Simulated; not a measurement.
BaSrTi$_{2}$O$_{6}$: computed property card

BaSrTi2O6:
```cif
data_BaO6SrTi2
_chemical_formula_sum 'Sr1 Ti2 O6 Ba1'
_space_group_name_H-M_alt 'P 1'
_space_group_IT_number 1
_cell_length_a 5.58959
_cell_length_b 5.58959
_cell_length_c 5.58959
_cell_angle_alpha 60.000
_cell_angle_beta 60.000
_cell_angle_gamma 60.000
loop_
_space_group_symop_operation_xyz
  'x, y, z'
loop_
_atom_site_label
_atom_site_type_symbol
_atom_site_fract_x
_atom_site_fract_y
_atom_site_fract_z
_atom_site_occupancy
Sr1 Sr 0.00000 0.00000 0.00000 1
Ti1 Ti 0.25000 0.25000 0.25000 1
O1 O 0.00000 0.00000 0.50000 1
O2 O 0.00000 0.50000 0.00000 1
O3 O 0.50000 0.00000 0.00000 1
Ba1 Ba 0.50000 0.50000 0.50000 1
Ti2 Ti 0.75000 0.75000 0.75000 1
O4 O 0.50000 0.50000 0.00000 1
O5 O 0.50000 0.00000 0.50000 1
O6 O 0.00000 0.50000 0.50000 1
```

Space group Fm-3m (No. 225); conventional cell a = 7.905 Å, b = 7.905 Å, c = 7.905 Å, α = 90.00°, β = 90.00°, γ = 90.00°.

Method: plane-wave PAW r²SCAN. Geometry: relaxed at this level of theory. Other levels are named where they apply.

**Cell and energy**

- Volume per atom = 12.35 Å³
- Density = 5.60 g/cm³
- Formation energy from the elements (no fitted shifts) = -3.39 eV/atom

**Electronic structure**

- Band gap = 2.21 eV (direct)
- Valence-band maximum = at Γ
- Conduction-band minimum = at Γ
- Electron effective mass, band 1 of 3 at the edge = 7.4 along [100], 0.94 along [110], 0.73 along [111] (mₑ)
- Electron effective mass, band 2 of 3 at the edge = 0.42 along [100], 0.70 along [110], 0.57 along [111] (mₑ)
- Electron effective mass, band 3 of 3 at the edge = 0.42 along [100], 0.42 along [110], 0.57 along [111] (mₑ)
- Electron effective mass with spin–orbit coupling, band 1 of 2 at the edge = 1.2 along [100], 0.81 along [110], 0.67 along [111] (mₑ)
- Electron effective mass with spin–orbit coupling, band 2 of 2 at the edge = 0.42 along [100], 0.50 along [110], 0.57 along [111] (mₑ)
- Hole effective mass, band 1 of 3 at the edge = 14 along [100], 2.8 along [110], 2.2 along [111] (mₑ)
- Hole effective mass, band 2 of 3 at the edge = 0.80 along [100], 1.0 along [110], 0.95 along [111] (mₑ)
- Hole effective mass, band 3 of 3 at the edge = 0.80 along [100], 0.80 along [110], 0.95 along [111] (mₑ)
- Hole effective mass with spin–orbit coupling, band 1 of 2 at the edge = 2.2 along [100], 1.7 along [110], 1.5 along [111] (mₑ)
- Hole effective mass with spin–orbit coupling, band 2 of 2 at the edge = 0.81 along [100], 0.90 along [110], 0.95 along [111] (mₑ)
- HSE06 gap on the r²SCAN cell = 3.27 eV
- Gap with spin–orbit coupling = 2.20 eV

**Magnetism**

- Magnetic order = non-magnetic (starting moments vanished)

**Mechanics**

- Bulk modulus (Birch–Murnaghan fit) = 185 GPa
- Pressure derivative B′ = 4.4
- Elastic constants (relaxed ions, GPa) = C11 = 332, C12 = 111, C44 = 128
- Mechanical stability = stable (all eigenvalues of C positive)
- Hill bulk and shear moduli = 185 and 121 GPa
- Young's modulus = 297 GPa
- Poisson's ratio = 0.23
- Debye temperature from the elastic constants = 662 K

**Charges**

* **Bader charges**: Sr +1.64, Ti +2.33, O -1.31, Ba +1.57 e

The start of the workflow was typed in or built on a structure type; neither database checked (COD, Materials Project) lists it. Its standing as an ambient phase is unchecked. Symmetry was held in the r²SCAN relaxation; its stability against distortions is not shown here. The workflow began spin-polarised and lost its moments. The references are the lowest solids computed at this level, not always the standard phases (solids in place of the gases). Scalar-relativistic: spin–orbit coupling is off unless named, which matters more the heavier the elements.

Potentials: the later of the program's two PAW sets.
